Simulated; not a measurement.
K₂S₃ in space group Cmc2_1 (No. 36; K on 4a, K on 4a, S on 8b, S on 4a) at seven volumes, DFT-PBEsol with PAW potentials, shape and atoms relaxed at each. One row is withheld.

```json
[
 {"V (Å³/atom)": "23.751", "P (GPa)": "2.21", "gap on the k-mesh (eV)": "1.26"},
 {"V (Å³/atom)": "24.534", "P (GPa)": "1.33", "gap on the k-mesh (eV)": "1.24"},
 {"V (Å³/atom)": "25.317", "P (GPa)": "0.61", "gap on the k-mesh (eV)": "1.24"},
 {"V (Å³/atom)": "26.100", "P (GPa)": "0.00", "gap on the k-mesh (eV)": "1.23"},
 {"V (Å³/atom)": "26.883", "P (GPa)": "?", "gap on the k-mesh (eV)": "?"},
 {"V (Å³/atom)": "27.666", "P (GPa)": "-0.90", "gap on the k-mesh (eV)": "1.23"},
 {"V (Å³/atom)": "28.449", "P (GPa)": "-1.23", "gap on the k-mesh (eV)": "1.23"}
]
```

Q: Fit the shown pressures and predict the withheld one.

A: P = (3/2)B₀(x^(7/2) − x^(5/2))[1 + (3/4)(B′ − 4)(x − 1)] with x = (V₀/V)^(2/3). Least squares on the six rows gives V₀ = 26.106 Å³/atom, B₀ = 18.1 GPa, B′ = 5.42. At V = 26.883, x = 0.9806 and P = -0.49 GPa. The run itself gave -0.49 GPa.

Q: Do the same for the gap.

A: A parabola in y = ln(V/V₀) gives E_g = 1.23 + (-0.1)y + (2)y² eV; at y = 0.0293 that is 1.23 eV. The run gave 1.23 eV.

The workflow started from a Materials Project entry (that database holds measured and hypothetical structures alike); the Crystallography Open Database files this formula in space group No. 36, but the cells were not matched. Whether it is the stable phase at ambient conditions was not checked. Symmetry was held in the PBEsol relaxation; its stability against distortions is not shown here.

Potentials: the later of the program's two PAW sets.
